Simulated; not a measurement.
W2NS2:
```
CELL_PARAMETERS angstrom
      3.03166     0.00000     0.00000
     -1.51583     2.62549     0.00000
      0.00000     0.00000    38.00000
ATOMIC_POSITIONS crystal
  S  0.33333 0.66667 0.41982
  W  0.66667 0.33333 0.46309
  N  0.00000 0.00000 0.50000
  W  0.33333 0.66667 0.53691
  S  0.66667 0.33333 0.58018
```
The layer is periodic in x and y and isolated along z.

Relaxed with PBE.

**Question.** All from PBE (plane waves, PAW), unless another level is named. Give the electronic character.

**Answer.** metallic.

**Question.** What about the gap with spin–orbit coupling?

**Answer.** none.

**Question.** Predict the work function.

**Answer.** 5.06 eV.

Space group P-3m1 (M2XT2 MXene (fcc sites)-type). The layer was typed in or built on a layer type; whether it exists free-standing was not checked. The PBE relaxation kept the symmetry of its start; whether a distortion lowers the energy is not shown. The workflow began spin-polarised and lost its moments. Spin–orbit coupling is left out wherever it is not named.

Potentials: the later of the program's two PAW sets.
